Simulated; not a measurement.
Data:

CoNiN₂:
```yaml
crystal:
  lattice:
    - [1.35502, 0.78232, 5.70854]
    - [-1.35502, 0.78232, 5.70854]
    - [0.00000, -1.56464, 5.70854]
  atoms:
    - { symbol: Co, position: [0.50000, 0.50000, 0.50000] }
    - { symbol: Ni, position: [0.00000, 0.00000, 0.00000] }
    - { symbol: N, position: [0.89599, 0.89599, 0.89599] }
    - { symbol: N, position: [0.10401, 0.10401, 0.10401] }
```
The run is spin-polarised; directions of the spins, atom by atom: ↓ 0 0 0.

This is the r²SCAN-relaxed structure.

Q: All from r²SCAN in a plane-wave PAW code, unless another level is named. Estimate the electronic character.

A: metallic (no gap).

Q: Give the formation energy from the elements (no fitted shifts).

A: 0.43 eV/atom.

Q: What about the density of states at the Fermi level?

A: 0.65 states/eV per atom (mean over ±0.08 eV).

Space group R-3m. The start of the workflow was typed in or built on a structure type; neither database checked (COD, Materials Project) lists it. Whether it is the stable phase at ambient conditions was not checked. The cell was relaxed with r²SCAN under the symmetry of its start; its stability against distortions is not shown here. Spin order of the final state: ferromagnetic, the only order run, not a proven ground state. Its formation energy is positive at this level, so the cell may be metastable or incomplete. Other orbital occupations within this spin state were not tried. No Hubbard U is applied. The references are the lowest solids computed at this level, not always the standard phases (solids in place of the gases).

Potentials: the later of the program's two PAW sets.
